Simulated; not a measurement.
A plane-wave DFT run (scalar-relativistic PAW potentials unless the input names others): input and command.

```yaml
crystal:
  lattice:
    - [-1.5753722124, 1.5753722124, 14.9293978149]
    - [1.5753722124, -1.5753722124, 14.9293978149]
    - [1.5753722124, 1.5753722124, -14.9293978149]
  atoms:
    - { symbol: Te, position: [0.0, 0.0, 0.0] }
    - { symbol: Te, position: [0.75, 0.25, 0.5] }
    - { symbol: S, position: [0.3989634345, 0.3989634345, 0.0] }
    - { symbol: S, position: [0.1489634345, 0.6489634345, 0.5] }
    - { symbol: S, position: [0.3510365655, 0.8510365655, 0.5] }
    - { symbol: S, position: [0.6010365655, 0.6010365655, 0.0] }
basis:
  ecutwfc: 420
kpoints:
  mp_grid: { grid: [12, 12, 12] }
hamiltonian:
  xc: pbe
scf:
  occupations: { method: methfessel_paxton, width: 5.0 }
  max_iter: 100
output:
  forces: true
  eigenvalues: true
  stress: true
```

```bash
dft run input.yaml --threads 1 --pin off --max-ram 2560MiB --backend cpu --events-out ev --progress --plain --runs-dir out
```

Abridged log:
```
band count auto-derived: 85 (N_el = 56.0; filled up to band 28; 34 by the electrons, moments and atoms)
Pseudopotentials: kind: paw
Pseudopotential: Te, paw, valence charge 16, recommended cutoff 420 eV (normal)
Pseudopotential: S, paw, valence charge 6, recommended cutoff 420 eV (normal)
Functional definition: PBE
Crystal: 6 atoms, lattice volume = 148.207 Å³
Basis set: ecut = 420 eV, 2949 PW (Γ), FFT grids on a1+a3, a2+a3, a3, exchange–correlation on 48×48×216 points (8 copies of the dense FFT grid, shifted against one another)
Bands: 85, of which v1, the nominal top of the filled ones, is band 28 counted from 1 (27 counted from 0)
Symmetry: 16 space group operations
Space group: I41/amd (ITA 141), of the structure as read, at distance tolerance 5.3e-5 Å
k-points: 163 of 1728
Initial density: superposition of atomic densities (neutral atoms: chi_scale 0, normalization atom), corrected by the library's trained network
Initial wavefunctions: pseudopotential atomic-orbital guess
Functional: x = pbe(κ = 0.804, μ = 0.21951497), c = pbe(β = 0.06672455)
SCF iter   1: F=—  HF=-17566.908820 eV  |F-HF|=—  |Δ(HF+E_count)|=         —  Δρ=2.29e-2  dr2=1.64e0  ethr=1.77e-3  ⟨swp⟩=9.0  Hψ=79731  notcnv=0
SCF iter   2: F=—  HF=-17566.651291 eV  |F-HF|=—  |Δ(HF+E_count)|=   2.58e-1  S|Δr|=    0.00e0  Δρ=1.22e-2  dr2=3.74e-1  ethr=1.77e-3  ⟨swp⟩=1.0  Hψ=15974  notcnv=0
SCF iter   3: F=—  HF=-17566.562936 eV  |F-HF|=—  |Δ(HF+E_count)|=   8.84e-2  S|Δr|=    0.00e0  Δρ=2.39e-3  dr2=1.36e-2  ethr=6.68e-4  ⟨swp⟩=1.0  Hψ=13855  notcnv=0
SCF iter   4: F=—  HF=-17566.564348 eV  |F-HF|=—  |Δ(HF+E_count)|=   1.41e-3  S|Δr|=    0.00e0  Δρ=8.79e-4  dr2=1.15e-3  ethr=2.43e-5  ⟨swp⟩=2.5  Hψ=18635  notcnv=0
SCF iter   5: F=—  HF=-17566.565048 eV  |F-HF|=—  |Δ(HF+E_count)|=   7.00e-4  S|Δr|=    0.00e0  Δρ=1.92e-4  dr2=7.50e-5  ethr=2.06e-6  ⟨swp⟩=2.9  Hψ=25283  notcnv=0
SCF iter   6: F=—  HF=-17566.565128 eV  |F-HF|=—  |Δ(HF+E_count)|=   8.02e-5  S|Δr|=    0.00e0  Δρ=6.59e-5  dr2=8.20e-6  ethr=1.34e-7  ⟨swp⟩=2.0  Hψ=19251  notcnv=0
SCF iter   7: F=—  HF=-17566.565137 eV  |F-HF|=—  |Δ(HF+E_count)|=   8.54e-6  S|Δr|=    0.00e0  Δρ=1.75e-5  dr2=9.67e-7  ethr=1.46e-8  ⟨swp⟩=2.0  Hψ=20262  notcnv=0
SCF iter   8: F=-17566.565137 eV  HF=-17566.565137 eV  |F-HF|=2.95e-9  |Δ(HF+E_count)|=   4.69e-7  S|Δr|=    0.00e0  Δρ=3.80e-6  dr2=4.53e-8  ethr=1.79e-10  ⟨swp⟩=8.6  Hψ=65121  notcnv=0
SCF 1 converged in 8 iterations: F = -17566.565137 eV  dr2 = 4.53e-8
SCF converged after 8 iterations
Stability not checked: this state was not tested for a lower state beside it, because cold or Methfessel-Paxton smearing, or corrected tetrahedra, fill the levels in a way that the test cannot read (fill_not_monotonic; see scf.lower_state_search)
Free energy (F): -17566.565137 eV
Harris-Foulkes:  -17566.565137 eV  (|F-HF|=2.95e-9)
Internal energy: -17565.229282 eV  (E = F + TS)
E sigma→0 (E₀):  -17566.231174 eV
Entropy (-TS):   -1.335855 eV (-222.642 meV/atom)
Fermi energy:    7.663854 eV
--- Forces (eV/Å), atoms counted from 1 ---
  atom   1  Te     0.00000000     0.00000000     0.00000000
  atom   2  Te     0.00000000     0.00000000     0.00000000
  atom   3  S      0.00000000     0.00000000     1.67838222
  atom   4  S      0.00000000     0.00000000     1.67838222
  atom   5  S      0.00000000     0.00000000    -1.67838222
  atom   6  S      0.00000000     0.00000000    -1.67838222
--- Stress (GPa, compression-positive) ---
        7.654831       0.000000       0.000000
        0.000000       7.654831       0.000000
        0.000000       0.000000       5.325446
  P = ⅓ Tr σ = 6.8784 GPa (68.784 kbar)
```

Q: What is wrong with this input?

A: The fault is a smearing of electronvolts (scf.occupations: {"method": "gaussian", "width": 0.1} → {"method": "methfessel_paxton", "width": 5.0}, the first being the value of the sound run). Setting it back cures it. The run converged all the same, with an energy at zero smearing 51.32 meV/atom below the reference's, pressure 6.88 GPa, largest force 1.678 eV/Å, no gap on the mesh, so convergence alone doesn't show that an input is right. A reference run on usual settings, whose relaxation ended at this geometry, converged, and the end of its own relaxation has pressure -0.01 GPa, largest force 0.001 eV/Å, no gap on the mesh.

It took 55 s on 1 thread of Intel(R) Xeon(R) 6975P-C (Granite Rapids), on a shared host, peak memory 1.5 GiB.